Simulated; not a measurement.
**How far is this Co2W from the hull?**

Method: DFT PBE, scalar-relativistic, plane waves, PAW. Settings: cutoff 420 eV, Γ-centred meshes spaced at most about 0.3 Å⁻¹, and about 0.25 Å⁻¹ or finer for metals (2π included), Gaussian smearing. Spin is collinear.

The zero of energy is the elements' standard structures at the same level; no fitted shifts are applied.

These are static total energies at zero pressure. These runs have no spin–orbit coupling, which can matter for W. Another magnetic order may lie lower.

The competitors are the elements and 2 reference phases of this chemical system (from databases or known types: Co3W, CoW), relaxed at the same level; some compounds that the Crystallography Open Database lists (Co7W6) aren't among them, so the margin is a lower bound.

The candidate was reached from: Co and W ordered on hcp sites.

```xyz
6
Lattice="2.6758 0.0000 0.0000 -1.3379 2.3173 0.0000 0.0000 0.0000 12.5333" Properties=species:S:1:pos:R:3 pbc="T T T"
Co    1.3379    0.7724    9.1735
Co    1.3379    0.7724    5.3181
Co    0.0000    1.5449    3.3598
Co    0.0000    1.5449    7.2153
W     1.3379    0.7724    1.2623
W     0.0000    1.5449   11.2711
```

The lowest competing mixture at this composition:

| phase | space group | source | share of atoms | ΔE_f (eV/atom) |
| --- | --- | --- | --- | --- |
| W | - | element | 0.1111 | 0.000 |
| Co3W | P6_3/mmc (No. 194) | COD | 0.8889 | -0.090 |

Question: What are the hull's energy here, the candidate's formation energy and its margin?

Answer: The hull lies at -0.080 eV/atom, the weighted sum of the last column. The candidate has 0.258 eV/atom, which is at least 0.34 eV/atom above it. The candidate matches no cell in the subsets of the Crystallography Open Database and the Materials Project at hand. The margin is far too high for a likely synthesis. It carries parallel moments up to 1.4 μB.
